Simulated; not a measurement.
Relaxed-ion elastic tensor of Zr in space group P6/mmm (No. 191; Zr on 1b, Zr on 2c) in GPa (Voigt order), plane-wave PAW PBE+D3(BJ); density 6.83 g/cm³, 22.18 Å³ per atom.

```
 175  79.3  48.4   0.0   0.0   0.0
79.3   175  48.4   0.0   0.0   0.0
48.4  48.4   209   0.0   0.0   0.0
 0.0   0.0   0.0  33.3   0.0   0.0
 0.0   0.0   0.0   0.0  33.3   0.0
 0.0   0.0   0.0   0.0   0.0  47.8
```

### Question
Is the crystal mechanically stable?

### Answer
Yes: the smallest eigenvalue of C is 33.3 GPa.

### Question
Work out the Voigt, Reuss and Hill averages.

### Answer
K_V = 101, K_R = 101, K_H = 101; G_V = 48.4, G_R = 43.7, G_H = 46.0 GPa.

### Question
Give Young's modulus, Poisson's ratio, Pugh's ratio and the universal anisotropy index.

### Answer
E = 9KG/(3K + G) = 120 GPa; ν = 0.30; K/G = 2.20 (ductile by the Pugh limit of 1.75); A_U = 5G_V/G_R + K_V/K_R − 6 = 0.54.

### Question
Estimate the sound speeds and the Debye temperature.

### Answer
v_l = √((K + 4G/3)/ρ) = 4880 m/s, v_t = √(G/ρ) = 2600 m/s, mean 2900 m/s; Θ = (h/k)(3n/4πV)^(1/3) v_m = 307 K.

### Question
Solve the Christoffel equation for the three sound speeds along x, y, z.

### Answer
Eigenvalues of C_ijkl n_j n_l equal ρv². In km/s, slowest first: x 2.21, 2.65, 5.06; y 2.21, 2.65, 5.06; z 2.21, 2.21, 5.53.

### Question
How much does each axis shrink under pressure?

### Answer
Linear compressibilities β_i = Σ_j S_ij (j = 1 to 3): x 3.3, y 3.3, z 3.3 per TPa.

This is a known high-pressure phase of the composition, computed here at zero pressure and temperature. The PBE+D3(BJ) relaxation kept the symmetry of its start; its stability against distortions is not shown here. The run is not spin-polarised. The pairwise dispersion correction was not fitted to metals. As this level gives no gap, shear constants depend on the k-mesh and smearing (Fermi–Dirac, 0.1 eV here).

Potentials: the later of the program's two PAW sets.
